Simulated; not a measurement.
Na₂Te:
```xyz
3
Lattice="0.0000 3.6657 3.6657 3.6657 0.0000 3.6657 3.6657 3.6657 0.0000" Properties=species:S:1:pos:R:3 pbc="T T T"
Na     1.8329     1.8329     1.8329
Na     5.4986     5.4986     5.4986
Te     0.0000     0.0000     0.0000
```

Relaxed with PBE. Special points in fractions of this cell's reciprocal vectors: Γ (0.000, 0.000, 0.000); X (0.500, 0.000, 0.500); U (0.625, 0.250, 0.625); K (0.375, 0.375, 0.750); L (0.500, 0.500, 0.500); W (0.500, 0.250, 0.750).

Q: List the band energies nearest the valence-band maximum at these points for the unnamed program at the PBE level (PAW).

A: In eV from the valence-band maximum; about four levels below and three above (degenerate sets whole), none deeper than 8.9 eV; points with the same levels are listed once.

```
k                    below                above
-  -----------------------  -------------------
Γ           0.00 0.00 0.00  2.03 5.70 5.70 5.70
X  -8.86 -1.63 -0.58 -0.58       3.06 4.09 7.62
U  -8.86 -1.40 -1.08 -0.46       3.63 4.95 6.65
L        -1.77 -0.19 -0.19       3.43 5.46 5.46
W  -8.85 -1.19 -1.19 -0.70       4.13 5.64 5.64
```

Space group Fm-3m (anti-fluorite). The workflow started from an entry of the Crystallography Open Database (COD). Its standing as an ambient phase is unchecked. The cell was relaxed with PBE under the symmetry of its start; whether a distortion lowers the energy is not shown. Spin–orbit coupling is left out wherever it is not named.

Potentials: the later of the program's two PAW sets.
